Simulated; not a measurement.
Question: K2Te (anti-fluorite, Fm-3m) is relaxed with DFT-PBE with PAW potentials. What lattice parameters of the conventional cell result?

Answer: a = 8.231 Å.

Question: Is it a metal or does it have a gap at this level?

Answer: A gap of 2.14 eV, indirect.

The first step of the workflow began from a Materials Project structure, measured or hypothetical; the Crystallography Open Database files this formula in space group No. 225, but the cells were not matched. Whether it is the stable phase at ambient conditions was not checked. The cell was relaxed with PBE under the symmetry of its start; its stability against distortions is not shown here. Spin–orbit coupling is left out wherever it is not named.

Potentials: the later of the program's two PAW sets.
